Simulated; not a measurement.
# Predicting hole mass from gap

The table holds gap and hole mass of 9 crystals, one entry left out.

Computed with a plane-wave PAW program, with an older set of its potentials. gap: HSE06, from the band-transport run; hole mass: HSE06, conductivity mass at 300 K from full bands, harmonic mean over directions. Band-transport values of all rows: cell and atoms relaxed with PBEsol.

Of the phases: the Γ and L minima of Ge lie closer than these levels can tell, and the real crystal has its minimum at L. Spin–orbit coupling is left out unless named; no shift is given for MgSe, GaAs, Mg2Ge, Ge.

| crystal | E_g (eV) | hole mass (mₑ) |
|---|---|---|
| Mg2Si (Fm-3m) | 0.56 | 0.37 |
| MgSe (rock salt) | 2.68 | 0.76 |
| Si (diamond type) | 1.13 | [?] |
| GaAs (zinc blende) | 1.40 | 0.36 |
| Mg2Ge (anti-fluorite) | 0.51 | 0.34 |
| ZnS (wurtzite) | 3.53 | 1.0 |
| Ge (diamond type) | 0.77 | 0.24 |
| MgO (rock salt) | 6.47 | 2.1 |
| MgS (rock salt) | 3.83 | 0.95 |

Q: Use the 8 complete rows to fit a straight line of ln(hole mass) on ln(gap), then estimate hole mass for Si.

A: Logarithms (x, y): Mg2Si (−0.580, −0.994); MgSe (0.986, −0.274); GaAs (0.336, −1.022); Mg2Ge (−0.673, −1.079); ZnS (1.261, 0.000); Ge (−0.261, −1.427); MgO (1.867, 0.742); MgS (1.343, −0.051). Means: x̄ = 0.535, ȳ = −0.513. Sums of products about the means: Sxx = 6.533, Sxy = 4.574. Slope k = 4.574/6.533 = 0.700; intercept c = −0.513 − (0.700) × 0.535 = −0.887; r² = 0.85. For Si, x = 0.122, so y = −0.887 + (0.700) × 0.122 = −0.802 and hole mass = e^(−0.802) = 0.45 mₑ.

Check against the run. The calculation gives 0.32 mₑ, a factor of 1.41 below the estimate. The fitted rows scatter by a factor of 1.35 (standard error of the fit), so this miss is up to twice the scatter, in the logarithm; the row farthest from the line is GaAs. The usual reason for the trend: wider gaps weaken the mixing of valence and conduction states, and small anions give narrow p bands. The line is a summary of these rows, no law.

The HSE06 runs used k-meshes of 6×6×4 to 8×8×8. Where several phases of a formula are at hand, those over 0.1 eV/atom above the lowest were not drawn (by r²SCAN where it compared them, else by the largest value; a layered or molecular lowest phase counts only with a dispersion term); other phases could lie lower still. Crystals of Pb, Bi, Tl or Hg, those whose gap spin–orbit coupling moves by over 0.3 eV, and those of Te, I or Sb with no such test at hand were not drawn. The rows are a sample with a lean to familiar crystals, kept because the fitted rows follow a line with r² over 0.75 in the expected sense, which many samples do not; the withheld row is never an end of the range. Limits of the draw: gap over 0.5 eV, mass under 8 mₑ; for masses, a gap over 0.5 eV at their level and directions within a factor of 2; no unfamiliar magnets, and cubic perovskites only if shown or known to be stable. As a rule kept out of such tables: 4f compounds, open-shell compounds run without a Hubbard term, cells found unstable in the tests at hand, cells close to a higher symmetry, and runs set to a pressure or over 12 % in volume from the crystal's fullest run.
